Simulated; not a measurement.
Here is the system:

W$_{2}$C:
```cif
data_CW2
_chemical_formula_sum 'C1 W2'
_space_group_name_H-M_alt 'P 1'
_space_group_IT_number 1
_cell_length_a 3.04921
_cell_length_b 3.04921
_cell_length_c 4.65449
_cell_angle_alpha 90.000
_cell_angle_beta 90.000
_cell_angle_gamma 120.000
loop_
_space_group_symop_operation_xyz
  'x, y, z'
loop_
_atom_site_label
_atom_site_type_symbol
_atom_site_fract_x
_atom_site_fract_y
_atom_site_fract_z
_atom_site_occupancy
C1 C 0.00000 0.00000 0.00000 1
W1 W 0.33333 0.66667 0.25365 1
W2 W 0.66667 0.33333 0.74635 1
```

This is the r²SCAN-relaxed structure.

Problem. All from the unnamed program at the r²SCAN level (PAW), unless another level is named. Give the electronic character.

Solution. metallic (no gap).

Problem. Give the formation energy from the elements (no fitted shifts).

Solution. 0.060 eV/atom.

Problem. What about the Z2 indices of the occupied bands with spin–orbit coupling?

Solution. 0;(000).

Problem. Give the gap with spin–orbit coupling.

Solution. none (metallic).

Space group P-3m1. The r²SCAN relaxation kept the symmetry of its start; of distortions, only those at the zone centre were tested. The run is not spin-polarised. The references are the lowest solids computed at this level, not always the standard phases. Scalar-relativistic: spin–orbit coupling is off unless named, which matters more the heavier the elements.

Potentials: the later of the program's two PAW sets.
